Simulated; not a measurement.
In₂O₃:
```cif
data_In12O18
_chemical_formula_sum 'In12 O18'
_space_group_name_H-M_alt 'R-3c :H'
_space_group_IT_number 167
_space_group_name_Hall '-R 3 2"c'
_cell_length_a 5.51241
_cell_length_b 5.51241
_cell_length_c 14.53656
_cell_angle_alpha 90.000
_cell_angle_beta 90.000
_cell_angle_gamma 120.000
loop_
_atom_site_label
_atom_site_type_symbol
_atom_site_symmetry_multiplicity
_atom_site_Wyckoff_symbol
_atom_site_fract_x
_atom_site_fract_y
_atom_site_fract_z
_atom_site_occupancy
In1 In 12 c 0.00000 0.00000 0.14255 1
O1 O 18 e 0.29585 0.29585 0.75000 1
```
(The calculation used a cell of 10 atoms; values per cell refer to that cell.)

Relaxed with PBEsol.

**Question.** Decompose the optical modes at the zone centre into irreducible representations, and say which are infrared and Raman allowed.

**Answer.** Point group -3m: Γ_opt = 2A1g + 2A1u + 3A2g + 2A2u + 5Eg + 4Eu. Infrared: A2u, Eu. Raman: A1g, Eg.

**Question.** Assign frequencies (DFPT, DFT-PBEsol with PAW potentials; without the LO–TO term).

**Answer.** A2g 122, A1g 156, Eu 164, Eg 168, Eg 213, A1u 231, A2u 255, Eg 262, Eu 286, A2g 367, Eg 369, Eu 413, Eu 467, A2u 470, A1g 482, A1u 531, Eg 565, A2g 589 cm⁻¹.

The first step of the workflow began from a Materials Project structure, measured or hypothetical; the Crystallography Open Database files this formula in space group No. 167, but the cells were not matched. It is not the phase usual at ambient conditions (space group No. 206). The cell was relaxed with PBEsol under the symmetry of its start; of distortions, only those at the zone centre were tested.

Potentials: the later of the program's two PAW sets.
